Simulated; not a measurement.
**SrP₂: settings compared**

Run with:

```bash
dft run input.yaml --threads 1 --pin off --max-ram 2560MiB --backend cpu --events-out ev --progress --plain --runs-dir out
```

input.yaml:

```yaml
crystal:
  lattice:
    - [0.0, 3.07007, 3.07007]
    - [3.07007, 0.0, 3.07007]
    - [3.07007, 3.07007, 0.0]
  atoms:
    - { symbol: Sr, position: [0.0, 0.0, 0.0] }
    - { symbol: P, position: [0.25, 0.25, 0.25] }
    - { symbol: P, position: [0.75, 0.75, 0.75] }
  symmetry: { tolerance: 0.0003 }
kpoints:
  mp_grid: { grid: [5, 5, 5], shift: [0, 0, 0] }
magnetization:
  spin_polarized: false
scf:
  occupations: { method: fermi_dirac }
hamiltonian:
  pseudopotentials: { kind: paw }
  xc: pbe
basis:
  ecutwfc: 420
output:
  forces: true
  stress: true
  eigenvalues: true
  write_density: true
  write_potential: true
  elf: true
  volumetric_format: npy
```

Origin of the cell: a known structure type with other elements, at an estimated volume, so it need not be a known compound.

The smearing width isn't typed, so it takes its default of 0.1 eV.

Output of this run (shortened):

```
Pseudopotentials: kind: paw
Pseudopotential: Sr, paw, valence charge 10, recommended cutoff 420 eV (normal), Sr.paw
Pseudopotential: P, paw, valence charge 5, recommended cutoff 420 eV (normal), P.paw
Functional definition: PBE
  exchange = pbe_x(kappa = kappa, mu = beta*pi^2/3)
  correlation = pbe_c(beta = beta)
Crystal: 3 atoms, lattice volume = 57.873 Å³
Basis set: ecut = 420 eV, 1139 PW (Γ), exchange–correlation on 60×60×60 points (8 copies of the dense FFT grid, shifted against one another)
Bands: 14, of which v1, the nominal top of the filled ones, is band 10 counted from 1 (9 counted from 0)
Symmetry: 48 space group operations
Space group: Fm-3m (ITA 225), of the structure as read, at distance tolerance 1.2e-3 Å
k-points: 10 of 125
[… 4 lines left out …]
Initial density: superposition of atomic densities (neutral atoms: chi_scale 0, normalization atom), corrected by the library's trained network
Functional: x = pbe(κ = 0.804, μ = 0.219515), c = pbe(β = 0.066725)
SCF iter   1: F=—  HF=-5053.549196 eV  Δρ=1.99e-3  dr2=1.44e-3
SCF iter   2: F=—  HF=-5053.549921 eV  Δρ=1.10e-3  dr2=4.32e-4
SCF iter   3: F=—  HF=-5053.550301 eV  Δρ=2.61e-4  dr2=4.41e-5
SCF iter   4: F=—  HF=-5053.550323 eV  Δρ=7.97e-5  dr2=6.85e-6
SCF iter   5: F=—  HF=-5053.550325 eV  Δρ=2.34e-5  dr2=3.61e-7
SCF iter   6: F=-5053.550325 eV  HF=-5053.550325 eV  Δρ=9.36e-6  dr2=5.65e-8
SCF 1 converged in 6 iterations: F = -5053.550325 eV  dr2 = 5.65e-8
SCF converged after 6 iterations
Free energy (F): -5053.550325 eV
Harris-Foulkes:  -5053.550325 eV  (|F-HF|=1.53e-8)
Internal energy: -5053.493255 eV  (E = F + TS)
E sigma→0 (E₀):  -5053.521790 eV
Entropy (-TS):   -0.057070 eV (-19.023 meV/atom)
Fermi energy:    9.651188 eV
--- Per-component energies (eV) ---
  E_band       = -28.359690
  E_kinetic    = 397.832509
  E_local      = -708.984381  (includes V_loc(G=0)·N_el)
  E_nonlocal   = 272.219301
  E_hartree    = 177.652217
  E_xc         = -300.108333
  E_vxc        = -288.858621  (∫ρ·V_xc dr)
  E_paw        = -3833.727618  (= ΣΔE_a)
  E_vpaw       = -55.871422  (= ΣTr[D̂ρ^β])
  E_aug_tail   = 0.000006  (compensation charges beyond the density's cutoff)
  E_ewald      = -1058.376955
  E_smearing   = -0.057070  (= −TS)
  Σ components = -5053.550325   (vs F -5053.550325, Δ=0.00e0)
--- Forces (eV/Å), atoms counted from 1 ---
  atom   1  Sr    -0.000000    -0.000000    -0.000000
  atom   2  P     -0.000000    -0.000000    -0.000000
  atom   3  P     -0.000000     0.000000    -0.000000
  max |Σ_I F_I| component: 1.50e-17 eV/Å
--- Stress (GPa, compression-positive) ---
       25.937288      -0.000000      -0.000000
       -0.000000      25.937288       0.000000
        0.000000       0.000000      25.937288
  P = ⅓ Tr σ = 25.9373 GPa (259.373 kbar)
```

The same input was run again with these changes:

1. `scf.lower_state_search` default → "off"; `accuracy` default → high
2. `accuracy` default → medium
3. `accuracy` default → medium; `scf.mixing.algorithm` default → msr1; `scf.mixing.beta` default → 0.7; `scf.mixing.ndim` default → 16
4. `hamiltonian.pseudopotentials` { kind: paw } → { kind: nc, accuracy: standard }; `hamiltonian.dispersion` default → d3bjatm; `scf.mixing.preconditioner` default → kerker_dos

```
 run        end  SCF iterations  P (GPa)  max force component (eV/Å)  moment (μB)  ΔE(σ→0) (meV/atom)
base  converged               6    25.94                       0.000            –                   0
   1  converged               9    25.94                       0.000            –                0.00
   2  converged               6    25.94                       0.000            –                0.00
   3  converged               6    25.94                       0.000            –                0.00
   4  converged               7    22.49                       0.000            –                   –
```

Energies are compared only where functional, datasets, charge and starting cell are the same.

Caveats of the base run: the given cell is far from equilibrium, with atoms too close or a volume far off; the k mesh is coarse if the cell is a metal.

Run 4: the cutoff lies below the datasets' advice.

The base run ran for 1 s on 1 thread of Arm Neoverse V1 (shared host), peak memory 0.28 GiB, from the program's own first density.
